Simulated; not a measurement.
## MgTi2Tl2P2S10, one structure, two calculations

Cell: a Materials Project structure (computed, not necessarily an observed phase).

```cif
data_structure
_symmetry_space_group_name_H-M 'P 1'
_symmetry_Int_Tables_number 1
_cell_length_a 6.5324
_cell_length_b 7.1998
_cell_length_c 9.7425
_cell_angle_alpha 110.190
_cell_angle_beta 98.131
_cell_angle_gamma 90.291
_cell_volume 425.02
loop_
_atom_site_label
_atom_site_type_symbol
_atom_site_fract_x
_atom_site_fract_y
_atom_site_fract_z
_atom_site_occupancy
Mg1 Mg 0.00000 0.00000 0.00000 1
Ti2 Ti 0.50098 0.29167 0.00254 1
Ti3 Ti 0.49902 0.70833 0.99746 1
Tl4 Tl 0.70456 0.71051 0.43414 1
Tl5 Tl 0.29545 0.28949 0.56586 1
P6 P 0.28035 0.87927 0.73865 1
P7 P 0.71965 0.12073 0.26135 1
S8 S 0.15326 0.69475 0.83559 1
S9 S 0.35645 0.56817 0.14857 1
S10 S 0.40848 0.07903 0.16853 1
S11 S 0.59152 0.92097 0.83147 1
S12 S 0.15424 0.15295 0.83533 1
S13 S 0.76511 0.22202 0.48133 1
S14 S 0.64355 0.43183 0.85143 1
S15 S 0.23489 0.77798 0.51867 1
S16 S 0.84576 0.84705 0.16467 1
S17 S 0.84674 0.30525 0.16441 1
```

Atom numbers follow the list; atoms alike are taken as one site, whose name carries the number of the first.

First run. All values are calculated (DFT, PBE, plane waves and PAW, scalar-relativistic, collinear spin, 420 eV cutoff, Γ-centred 5×4×3 k-points, Fermi–Dirac smearing 0.02 eV), not measured. Start moments as typed (μB): 1 on each Ti, none on the rest.

```tsv
site	atom	V_zz (10²¹ V/m²)	η	m (μB)
Mg	1	2.97	0.20	0.01
Ti	2	-5.51	0.72	0.67
Tl	4	-8.45	0.71	0.00
P	6	-3.00	0.27	0.01
S8	8	16.26	0.06	0.00
S9	9	6.25	0.20	-0.02
S10	10	16.74	0.11	0.00
S12	12	16.08	0.06	0.00
S13	13	17.30	0.03	0.01
```

Second run. The same atoms and settings, except that the mesh is 5×5×4, the Fermi–Dirac smearing is 0.05 eV and the start moments (μB) are 0 -1 1 0 0 0 0 0 0 0 0 0 0 0 0 0 0 by atom.

Q: Given the first result, estimate the second.

A: 

| site | atom | V_zz | η | change of V_zz | m (μB) |
| --- | --- | --- | --- | --- | --- |
| Mg | 1 | 2.94 | 0.21 | -0.03 | 0.00 |
| Ti | 2 | -5.36 | 0.90 | +0.15 | -0.01 |
| Tl | 4 | -8.21 | 0.76 | +0.24 | 0.00 |
| P | 6 | -3.02 | 0.23 | -0.02 | 0.00 |
| S8 | 8 | 15.95 | 0.07 | -0.31 | 0.00 |
| S9 | 9 | 5.97 | 0.18 | -0.28 | 0.00 |
| S10 | 10 | 16.55 | 0.13 | -0.19 | 0.00 |
| S12 | 12 | 15.75 | 0.06 | -0.33 | 0.00 |
| S13 | 13 | 17.17 | 0.03 | -0.13 | 0.00 |

The largest change of V_zz is on S12, from 16.08 to 15.75. The whole tensor moves most on Ti, by 0.56 along its most changed direction. In per cent, |V_zz| changes by -1 on Mg, -3 on Ti, -3 on Tl, +1 on P, -4 to -1 on S (all sites that start above 2). Where |V_zz| stays above 0.1, η moves most on Ti, from 0.72 to 0.90. The absolute magnetisation of the cell goes from 2.3 to 1.1 μB. The first run finds no gap above 0.1 eV, the second does.

Spin–orbit coupling is left out, which by the program's warning shifts gradients at and beside heavy atoms such as Tl by some per cent, and by up to a factor of two.
For the first run: Semilocal functionals can leave a metal where correlation in the d or f shell opens a gap in the real compound, and that would change the values at and beside Ti. All moments are parallel here, as the start or the cell imposes; many such compounds order antiparallel, where fields and spin densities carried over to other atoms largely cancel. The magnetic order is the one that the run reached from its start moments, not necessarily the measured one (the real compound may not order at all).
For the second run: The magnetic order is the one that the run reached from its start moments, not necessarily the measured one.

Of two timed runs behind this (inputs of 17 atoms), the shorter needed 6.8 min of wall time and the longer 12 min, on 2 threads of Intel Xeon at 2.5 GHz (Skylake/Cascade Lake). Launch command: `dft run input.yaml --threads 2 --pin off --max-ram 5120MiB --backend cpu --events-out ev --progress --plain --runs-dir out`. The hosts were shared with other jobs. The program was a development build.
